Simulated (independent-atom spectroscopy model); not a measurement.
# Ion backscattering of TbCu₂Ge₂

Material: TbCu₂Ge₂, density 8.593 g/cm³ (from a DFT-relaxed cell). Simulated ion backscattering from a thin film (Rutherford cross sections with L'Ecuyer screening, mean atomic weights, no energy loss or resonances); ideal resolution, and atoms about as light as the ion give no peak.

Conditions: 2 MeV ⁴He ions, scattering angle 150°.

```tsv
energy (keV)	assignment	relative intensity	kinematic factor	cross section (b/sr)
1581	Cu	39.9	0.7903	1.24
1628	Ge	48.7	0.8139	1.51
1821	Tb	100.0	0.9103	6.20
```

Task: How do the shares of the listed intensity compare with the atomic fractions?

Result: Tb: 53.0 % of the intensity, 20.0 % of the atoms; Ge: 25.8 % of the intensity, 40.0 % of the atoms; Cu: 21.2 % of the intensity, 40.0 % of the atoms. The Rutherford cross section grows roughly as Z².
